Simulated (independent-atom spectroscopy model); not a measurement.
**Ca₂Ni₉O₁₃: electron backscattering and penetration**

Material: Ca₂Ni₉O₁₃, density 5.591 g/cm³ (from a DFT-relaxed cell). Monte Carlo simulation with 6000 electron tracks, free-atom Dirac elastic cross sections and the Joy-Luo stopping power; no straggling, secondaries or channelling.

Beam tilt 0° from the normal.

```
beam (keV)  backscatter coefficient  mean exit energy / beam energy  depth holding 99 % of tracks (nm)  median deposition depth (nm)  radius holding 90 % of exits (nm)
         2                     0.24                            0.66                                 38                            13                                 19
         3                     0.25                            0.66                                 70                            23                                 37
         7                     0.23                            0.66                                270                            89                                150
```

Run: 0.32 s of CPU time on 1 thread of Intel(R) Xeon(R) Processor @ 2.60GHz (shared host), peak memory 0.87 GiB.
